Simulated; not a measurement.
**CsCrH8N2O8, one structure, two calculations**

Cell: a refined structure from the COD, ions relaxed with PBE at fixed cell.

Space group I-42m (No. 121); a = 7.0386, c = 8.1748 Å.

```csv
site,Wyckoff,site symmetry,x,y,z
Cs,2a,-42m,0.0000,0.0000,0.0000
Cr,2b,-42m,0.0000,0.0000,0.5000
H,16j,1,0.9763,0.6214,0.3193
N,4d,-4..,0.0000,0.5000,0.2500
O13,8i,..m,0.3648,0.3648,0.8363
O17,8i,..m,0.3057,0.3057,0.9977
```

One atom of each set is listed; the run and its k-mesh use a cell of 20 atoms with edges of 6.44, 6.44, 6.44 Å.

First run. Computed with an electronic-structure code: DFT, PBE, plane waves and PAW, scalar-relativistic, collinear spin, 420 eV cutoff, Γ-centred 6×6×6 k-points, Fermi–Dirac smearing 0.05 eV. Start moments as typed (μB): 3 on each Cr, none on the rest.

```
site  V_zz (10²¹ V/m²)     η  m (μB)
  Cs              4.31  0.00    0.00
  Cr              2.10  0.00    0.94
   H              2.77  0.04    0.00
   N             -0.18  0.00    0.00
 O13              24.1  0.77   -0.02
 O17              27.1  0.68   -0.01
```

Second run. The same atoms and settings, except that the functional is r2SCAN and the cutoff is 500 eV.

Q: What does the second run give?

A: 

| site | V_zz | η | change of V_zz | m (μB) |
| --- | --- | --- | --- | --- |
| Cs | 4.26 | 0.00 | -0.05 | 0.00 |
| Cr | 2.16 | 0.00 | +0.06 | 1.09 |
| H | 2.70 | 0.04 | -0.07 | 0.00 |
| N | -0.14 | 0.00 | +0.04 | 0.00 |
| O13 | 24.9 | 0.79 | +0.73 | -0.04 |
| O17 | 28.0 | 0.68 | +0.97 | -0.02 |

The largest change of V_zz is on O17, from 27.1 to 28.0. In per cent, |V_zz| changes by -1 on Cs, +3 on Cr, -3 on H, +3 to +4 on O (all sites that start above 0.5). The absolute magnetisation of the cell goes from 1.5 to 1.7 μB.

Without spin–orbit coupling (the program notes it for Cs) the gradients can shift by some per cent, and by up to a factor of two, as the program warns. The lattice is static: at room temperature ammonium may turn and average the couplings of its hydrogen. The entry's hydrogen positions were far off; the other atoms hardly move on relaxation. All moments are parallel here, as the start or the cell imposes; many such compounds order antiparallel, where fields and spin densities carried over to other atoms largely cancel. The magnetic order is the one that the run reached from its start moments, not necessarily the measured one.
For the second run: The largest force is 0.4 eV/Å, so the atoms aren't at the calculated equilibrium and relaxing them would move these values. The program didn't check the stability of this electronic state in full, so a lower one may lie near.

Run times: of two timed runs behind this (inputs of 20 atoms), the shorter took 5.2 min of wall time and the longer 8.1 min, on 2 threads of Arm Neoverse N1. Launch command: `dft run input.yaml --threads 2 --pin off --max-ram 5120MiB --backend cpu --events-out ev --progress --plain --runs-dir out`. The hosts were shared with other jobs. The program was a development build.
